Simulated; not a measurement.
A trial cell of Mg$_{2}$Ge was relaxed with PBEsol (plane waves to 420 eV, PAW, scalar-relativistic).

Before: Pa-3 (No. 205), cP12; a = b = c = 6.9836 Å, α = β = γ = 90.00°.

After relaxation:

Simulated powder pattern, Fe Kα, λ = 1.93735 Å (kinematic, ideal powder, no thermal factors, no anomalous dispersion; the 24 strongest lines at most, above 1 %, up to 2θ = 90°):

```json
[
 {"2θ (°)": "30.57", "I/Imax (%)": "94"},
 {"2θ (°)": "35.45", "I/Imax (%)": "4.7"},
 {"2θ (°)": "51.00", "I/Imax (%)": "100"},
 {"2θ (°)": "60.64", "I/Imax (%)": "43"},
 {"2θ (°)": "63.64", "I/Imax (%)": "1.3"},
 {"2θ (°)": "75.01", "I/Imax (%)": "16"},
 {"2θ (°)": "83.13", "I/Imax (%)": "18"},
 {"2θ (°)": "85.80", "I/Imax (%)": "2.0"}
]
```

Problem. Identify the relaxed structure from its pattern: crystal system, space group and cell.

Solution. Cubic, Fm-3m (No. 225), cF12, anti-fluorite type; a = b = c = 6.364 Å, α = β = γ = 90.00°. Sites: Ge 4a (0.000, 0.000, 0.000); Mg 8c (0.250, 0.250, 0.250).

Problem. Index the strongest lines.

Solution. 30.57° (111), 51.00° (220), 60.64° (311), 75.01° (400), 83.13° (331).

No spin polarisation in the result.

The run could not lose the symmetry of its start.
